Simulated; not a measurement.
A starting guess for CoGe2:

```yaml
crystal:
  lattice:
    - [-1.60359, 1.60359, 3.92485]
    - [1.60359, -1.60359, 3.92485]
    - [1.60359, 1.60359, -3.92485]
  atoms:
    - { symbol: Co, position: [0.00000, 0.00000, 0.00000], spin: 3.0 }
    - { symbol: Ge, position: [0.33530, 0.33530, 0.00000] }
    - { symbol: Ge, position: [0.66470, 0.66470, 0.00000] }
```

Q: What pressure and largest force component does the unnamed program at the PBE level (PAW) find here?

A: 9.5 GPa and 0.74 eV/Å.

Q: Cell and atoms are relaxed under the start's symmetry. What changes?

A: The volume grows by 7.1 % and the energy changes by -39 meV/atom; space group I4/mmm. Structure at the end of this first relaxation, on a coarse k-mesh:
```yaml
crystal:
  lattice:
    - [-1.65150, 1.65150, 3.96366]
    - [1.65150, -1.65150, 3.96366]
    - [1.65150, 1.65150, -3.96366]
  atoms:
    - { symbol: Co, position: [0.00000, 0.00000, 0.00000] }
    - { symbol: Ge, position: [0.34016, 0.34016, 0.00000] }
    - { symbol: Ge, position: [0.65984, 0.65984, 0.00000] }
```

The cell is a constructed one: a structure type filled with these elements; neither database checked (COD, Materials Project) lists it. Its standing as an ambient phase is unchecked. The PBE relaxation kept the symmetry of its start; whether a distortion lowers the energy is not shown. The workflow began spin-polarised and lost its moments.

Potentials: the later of the program's two PAW sets.
